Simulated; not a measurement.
# Fields on a plane of TiCdO3 (space group R-3)

```
TiCdO3
1.0
    2.59070     1.49574     4.86991
   -2.59070     1.49574     4.86991
    0.00000    -2.99149     4.86991
Ti Cd O
2 2 6
Direct
  0.85043   0.85043   0.85043
  0.14957   0.14957   0.14957
  0.63673   0.63673   0.63673
  0.36327   0.36327   0.36327
  0.80193   0.43820   0.03650
  0.19807   0.56180   0.96350
  0.03650   0.80193   0.43820
  0.96350   0.19807   0.56180
  0.43820   0.03650   0.80193
  0.56180   0.96350   0.19807
```

The slice is a (1 -1 0 2) plane (indices of the conventional cell) through the point (0.150, 0.150, 0.150) (fractional), spanned by u = [1 0 -1] and v = [010] in vectors of this cell: u (5.18 Å) and v (5.72 Å, at 90° to u). It covers one period; positions are fractions (u, v).

Atoms on it: Ti at (0.00, 0.00); Cd at (0.50, 0.47), 0.1 Å off the plane; O at (0.32, 0.85), 0.2 Å off the plane. Other atoms lie within 1 Å of the plane.

Method: LDA (plane waves to 420 eV, PAW, scalar-relativistic). k mesh 8×8×8. Inside the PAW spheres the values are not all-electron values, and peaks at nuclei hang on which shells count as valence. TiCdO3 is run without spin polarisation. TiCdO3 was relaxed with its symmetry unable to fall.

```
|%%%#+===+++==-:..  ....:-+#%%|
|%%#*+==+***+==-:.. ...::-=*#%|
|##*+==+*###*+=-:.....::--=+*#|
|++====+*####*+-:....::---==++|
|-----=+*####*+-:...::-=======|
|::::-=+*####*=-:..::-======--|
|:..::-=+****+=-:..::-=+++==-:|
|....:-==++++=-::..::-=+++==-:|
|.. ..:--====--::..::-==+==--:|
|.    .::-----:::::::--====-:.|
|      ..::::-----:::------::.|
|       ..::-==++==-::::::::..|
|       ..:-=+****+=-:::::... |
|       .:-=+*#%%#*+=-:....   |
|........:-+*#%@@%#*+-:..     |
|.::::::::-+#%@@@@%#+-:.     .|
|::----::-=+#%@@@@%#+=:.    ..|
|--====---=+#%@@@@%#+-:.    .:|
|-==++==---=*#%@@%#*=-:.   ..:|
|==+*++==--=+*####*+=-:..  .:-|
|=+***++=---=+****+=-::.....:-|
|=+***++=-::--====---:::....:-|
|==++++=--:::::-------:::...:-|
|-==++==-:.....::::-----::..::|
|--===--::.   ...::------:::::|
|------::.     ..::------:::::|
|==---::..      .::------:::--|
|+++=-:..       ..::-------==+|
|##*+-:....     ..:::-----=+*#|
|%%#*=-::......  ..::::::-+*#%|
|%%%#+--::::::........:::-+#%%|
|%%%#+=-------:.........:-+#%%|
```
Scale: ten equal steps from -1.34 (start of ' ') to 1.39 (end of '@'), in the order ' .:-=+*#%@'. Values: log₁₀ of the valence density in e/Å³. The map has 29 points along u (one character each, u = 0 at the left) and 32 along v (v = 0 in the bottom row). The scale is logarithmic, as a density can span decades between atoms and voids.

```
|xxxxx   xxxx**####%##+-  xxxx|
|xxxxx xxxxxxx+*###%%#*=  xxxx|
|xxxx  xxxxxxxx*##%%%#*+.  xxx|
|xxx  xxxxxxxxx*#%%%%%#+-   xx|
|     xxxxxxxxx*#%%%%%*+=:    |
|   :-=xxxxxxxx*%%%%%#*xxx:.  |
|--=+**xxxxxxx+#%%%%%#xxxxx=--|
|**##%%#xxxxxx*###%%%#xxxxx+**|
|%%%@@@%%*x+*+****####+xxxx##%|
|@@@@@@@%##*+==--=+**##+xx#%%@|
|@@@@@@@@%*+-      -+**#%%%@@@|
|@@@@@@@%#+:        :+##%%@@@@|
|@@@@@@%#+:   xxxx   -+#%@@@@@|
|@@@@@@%*=   xxxxxx   =*%@@@@@|
|@@@@@%#*:  xxxxxxxx  :+#%@@@@|
|@@@%%%#+.  xxxxxxxx  .+#%%@@@|
|%%####*+.  xxxxxxxx  .=#%%%%%|
|##*+=**=:  xxxxxxxx  .+#%%%%%|
|#=xxxx+=:  xxxxxxxx  :+#%%%%%|
|*xxxxxx+-   xxxxxx   =*#%@@%#|
|+xxxxxx+=-   xxxx   -+#%@@@%#|
|+xxxxxx+*+-        -+#%%@@@%#|
|+xxxxxx*##+=:    :=+*#%%%%%%*|
|=-xxxx*#%%#*+====+***##%%%#*+|
|:::-=+*%%%%###*####**####*+=-|
|   .-+#%%@%%%%%%%%####**+=:  |
|     -+#%@@@%%%@@%###**+-    |
|xxx   =*#%@@@@@@@@%%#*+-   xx|
|xxxx  :+#%%@@@@@@@@%#*=:  xxx|
|xxxxx  =*%%%%%%%@@@%#*=  xxxx|
|xxxxx  -+##%%%%%%%%%#*-  xxxx|
|xxxxx  :=***#%%%%%%%#+-  xxxx|
```
Scale: ten equal steps from 1.00 (start of ' ') to 9.45 (end of '@'), in the order ' .:-=+*#%@'. Values: electrostatic potential energy of an electron, from the cell's mean, in eV. The map has 29 points along u (one character each, u = 0 at the left) and 32 along v (v = 0 in the bottom row). Points within 0.8 Å of a nucleus are blanked (x), as the pseudised field means little there. Values under 1 eV are set to 1. The zero, the cell's mean, hangs on the PAW cores.
